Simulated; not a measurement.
Here is the system:

HfSi2 (C49 type, space group Cmcm)

Space group Cmcm (No. 63); a = 3.6828 Å, b = 14.5980 Å, c = 3.6582 Å, α = β = γ = 90.00°

```
atom  site  symmetry       x       y       z
----  ----  --------  ------  ------  ------
Si      4c       m2m  0.0000  0.0543  0.2500
Si      4c       m2m  0.0000  0.2498  0.7500
Hf      4c       m2m  0.0000  0.3945  0.2500
```
(The calculation used a cell of 6 atoms; values per cell refer to that cell.)

This relaxed cell (volume V₀) is scaled evenly in all directions, its shape held. The atoms relax within the cell's symmetry.

Calculation: PBE (plane waves to 420 eV, PAW, scalar-relativistic). k mesh 13×13×13 (Γ-centred), Fermi-Dirac smearing 0.05 eV. E stands for the smeared free energy. Compression counts positive. With the shape held, the modulus is that of even scaling; a crystal free to change shape is softer. HfSi2 is run without spin polarisation. HfSi2 was relaxed with its symmetry unable to fall. Relaxed HfSi2 has the space group of a phase filed in the COD or a table of measured cells, and wasn't matched to it further. Spin-orbit coupling is left out, though Hf is heavy. ΔE is measured from the relaxed starting cell.

The scan covers V/V₀ from 0.940 to 1.060 in 11 points.

What is the fitted pressure derivative B₀′?

4.2.

What bulk modulus at fixed cell shape B₀ follows from a third-order Birch-Murnaghan fit?

132 GPa.

(Under strain, the slope of the energy per volume gives the stress and its curvature an elastic modulus.)
